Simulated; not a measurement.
AlN:
```yaml
crystal:
  lattice:
    - [0.00000, 2.01302, 2.01302]
    - [2.01302, 0.00000, 2.01302]
    - [2.01302, 2.01302, 0.00000]
  atoms:
    - { symbol: Al, position: [0.50000, 0.50000, 0.50000] }
    - { symbol: N, position: [0.00000, 0.00000, 0.00000] }
```

Relaxed with r²SCAN+D4.

Give charges and volumes of the independent atoms from Bader basins, r²SCAN+D4 in a plane-wave PAW code.



```
atom  Bader charge (e)  Bader volume (Å³)
----  ----------------  -----------------
Al1              +2.54                3.2
N2               -2.54               13.1
```

Space group Fm-3m (rock salt). This is a known high-pressure phase of the composition, computed here at zero pressure and temperature. Symmetry was held in the r²SCAN+D4 relaxation; its stability against distortions is not shown here. The volume moved by -38 % from the start of the relaxation.

Potentials: the later of the program's two PAW sets.
